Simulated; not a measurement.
An input:

Input:
```yaml
crystal:
  lattice:
    - [3.0941207319, 0.0, 0.0]
    - [-1.5470603659, 2.6795871562, 0.0]
    - [0.0, 0.0, 10.1291548705]
  atoms:
    - { symbol: Si, position: [0.6666666667, 0.3333333333, 0.9378432483] }
    - { symbol: Si, position: [0.3333333333, 0.6666666667, 0.4378432483] }
    - { symbol: Si, position: [0.0, 0.0, 0.6878986202] }
    - { symbol: Si, position: [0.0, 0.0, 0.1878986202] }
    - { symbol: C, position: [0.6666666667, 0.3333333333, 0.7498041772] }
    - { symbol: C, position: [0.3333333333, 0.6666666667, 0.2498041772] }
    - { symbol: C, position: [0.0, 0.0, 0.5004439543] }
    - { symbol: C, position: [0.0, 0.0, 0.0004439543] }
kpoints:
  mp_grid: { grid: [10, 10, 3] }
  band_path:
    path:
      - [[0.0, 0.0, 0.0], [0.5, 0.0, 0.0], [0.3333333333, 0.3333333333, 0.0], [0.0, 0.0, 0.0], [0.0, 0.0, 0.5], [0.5, 0.0, 0.5], [0.3333333333, 0.3333333333, 0.5], [0.0, 0.0, 0.5]]  # Γ-M-K-Γ-A-L-H-A
      - [[0.5, 0.0, 0.5], [0.5, 0.0, 0.0]]  # L-M
      - [[0.3333333333, 0.3333333333, 0.5], [0.3333333333, 0.3333333333, 0.0]]  # H-K
      - [VBM, CBM]
    npoints: 12
basis: { xc_grid: 2 }
hamiltonian:
  xc: pbe
  pseudopotentials: { paw: { folder: ./paw }, kind: paw }
scf:
  n_extra_bands: 16
  convergence: { dr2_threshold: 0.0000000001 }
  occupations: { method: fixed }
checkpoint: { write: static.run }
output:
  forces: true
  stress: true
  eigenvalues: true
  cutoff_correction: 700 eV
  dos:
    e_range: [-15.0, 12.0]
    de: 0.05
    nscf_kmesh: { grid: [16, 16, 4] }
    projected: { site_lists: { cell: [C, Si] } }
```

### Question
How many symmetry operations and irreducible k-points will the run report?

### Answer
12 operations, 28 of 300 k-points.

### Question
With a cutoff of 420 eV, how many plane waves at Γ?

### Answer
1629.

It took around 60 core-seconds (rough) on shared server cores.

Space group P6_3mc (4H polytype). Symmetry was held in the PBE relaxation.

Potentials: the earlier of the program's two PAW sets.

The program is a plane-wave DFT code.
